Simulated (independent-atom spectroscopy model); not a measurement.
Calculated thin-foil intensities (RBEB ionisation, xraylib yields and rates) for an ideal detector. Only a fixed set of main lines is modelled (Kα, Kβ; from Sc Lℓ, Lη, Lα, Lβ1-4,6,15, Lγ1-3; from Gd Mα and Mβ, which are rough), and Siegbahn partners within 80 eV are merged at their weighted mean. Lines under 0.5 % are left out. Conditions: 300 keV beam, spectrum up to 20 keV.

**Question.** Every element of the compound shows at least one peak. Which elements are present, and in what ratio?

```csv
energy (keV),relative intensity
0.525,100.0
0.678,2.4
0.693,0.63
0.776,27.0
0.791,7.7
0.866,1.5
2.016,1.4
2.293,36.3
2.395,13.1
2.467,2.9
2.518,1.2
3.335,1.2
3.768,31.0
4.029,14.0
4.101,5.8
4.302,4.1
4.572,1.9
4.829,1.2
6.925,34.3
7.649,4.6
17.374,6.1
17.479,11.6
19.601,3.0
```

In this model the signal per atom, relative to the largest, is 0.460 for the peak at 0.525, 0.946 for the peak at 6.925, 1.00 for the peak at 2.293, 0.854 for the peak at 3.768.

**Answer.** CoTeMoO₆. Assignments: 0.525 O Kα1,2, 0.678 Co Lℓ, 0.693 Co Lη, 0.776 Co Lα1,2, 0.791 Co Lβ1, 0.866 Co Lβ3,4, 2.016 Mo Lℓ, 2.293 Mo Lα1,2, 2.395 Mo Lβ1, 2.467 Mo Lβ3,4, 2.518 Mo Lβ2,15, 3.335 Te Lℓ, 3.768 Te Lα1,2, 4.029 Te Lβ1, 4.101 Te Lβ3,4, 4.302 Te Lβ2,15, 4.572 Te Lγ1, 4.829 Te Lγ2,3, 6.925 Co Kα1,2, 7.649 Co Kβ1,3, 17.374 Mo Kα2, 17.479 Mo Kα1, 19.601 Mo Kβ1,3. Intensity over signal per atom gives O 100.0/0.460 ≈ 220, Co 34.3/0.946 ≈ 36, Mo 36.3/1.00 ≈ 36, Te 31.0/0.854 ≈ 36, in the ratio 6 : 1 : 1 : 1.
